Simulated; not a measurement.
**Property card for two-dimensional Ti₂CO₂**

Ti2CO2:
```
CELL_PARAMETERS angstrom
      3.02944     0.00000     0.00000
     -1.51472     2.62357     0.00000
      0.00000     0.00000    35.00000
ATOMIC_POSITIONS crystal
  O  0.33333 0.66667 0.43677
  Ti 0.66667 0.33333 0.46267
  C  0.00000 0.00000 0.50000
  Ti 0.33333 0.66667 0.53733
  O  0.66667 0.33333 0.56323
```
Free-standing layer in the xy plane with vacuum along z and no interaction between images.

Method: DFT-PBE with PAW potentials. Lattice and atoms are relaxed at this level; other levels are named.

Structure:

```json
{
  "In-plane lattice": "a = 3.029 Å",
  "distance_between_the_outermost_nuclei": "4.43 Å"
}
```

Electronic structure:

```json
{
 "band_gap": "0.34 eV (indirect)",
 "valence_band_maximum": "at Γ",
 "conduction_band_minimum": "at M",
 "Ionisation potential (Kohn–Sham)": "5.80 eV",
 "Electron affinity (Kohn–Sham)": "5.46 eV",
 "Electron effective mass, in the valley at M = (0, 1/2, 0), one of three M valleys with rotated axes": "0.41 along x, 4.5 along y (mₑ)",
 "Hole effective mass, in the valley at Γ": "band 1: 0.17 mₑ; band 2: 0.12 mₑ"
}
```

Space group P-3m1 (M2XT2 MXene (fcc sites)-type). The layer was typed in or built on a layer type; whether it exists free-standing was not checked. The PBE relaxation kept the symmetry of its start; whether a distortion lowers the energy is not shown. The run is not spin-polarised.

Potentials: the later of the program's two PAW sets.
